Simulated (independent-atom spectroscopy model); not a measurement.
# Ce₂B₆Rh₉: photoelectron survey

Material: Ce₂B₆Rh₉, density 9.037 g/cm³ (from a DFT-relaxed cell). Simulated without chemical shifts from Dirac-Slater cross sections, dipole angular factors and TPP-2M paths; analyser transmission is flat. The TPP-2M gap parameter is set to 0, which shortens the paths if the solid is an insulator. Listed are full shells bound by more than 14 eV, with kinetic energy above 150 eV and area above 1 % of the strongest (a doublet is listed only if both partners pass the cuts on binding and kinetic energy, and then whole if its stronger partner passes 1 %); Auger lines and the 2s levels of N, O and F are left out, and shallow levels are bands in real solids.

Conditions: photon energy 1486.7 eV, 90° between source and analyser.

Peaks as binding energy (eV) (assignment, relative intensity): 17.0 (Ce 5p3/2, 1.7), 19.8 (Ce 5p1/2, 0.84), 47.3 (Rh 4p3/2, 17.8), 50.5 (Rh 4p1/2, 9.1), 81.4 (Rh 4s, 9.0), 109.0 (Ce 4d, 21.8), 188.0 (B 1s, 4.8), 206.5 (Ce 4p3/2, 9.5), 223.2 (Ce 4p1/2, 4.5), 291.0 (Ce 4s, 3.9), 307.2 (Rh 3d5/2, 100.0), 311.9 (Rh 3d3/2, 69.1), 496.5 (Rh 3p3/2, 83.6), 521.3 (Rh 3p1/2, 41.2), 628.1 (Rh 3s, 30.5), 883.8 (Ce 3d5/2, 47.9), 902.4 (Ce 3d3/2, 32.2), 1187.0 (Ce 3p3/2, 13.5), 1274.0 (Ce 3p1/2, 4.9).

Task: How do the shares of the listed intensity compare with the atomic fractions?

Result: Rh: 71.2 % of the intensity, 52.9 % of the atoms; Ce: 27.8 % of the intensity, 11.8 % of the atoms; B: 1.0 % of the intensity, 35.3 % of the atoms. Subshell cross sections and mean free paths differ from peak to peak.
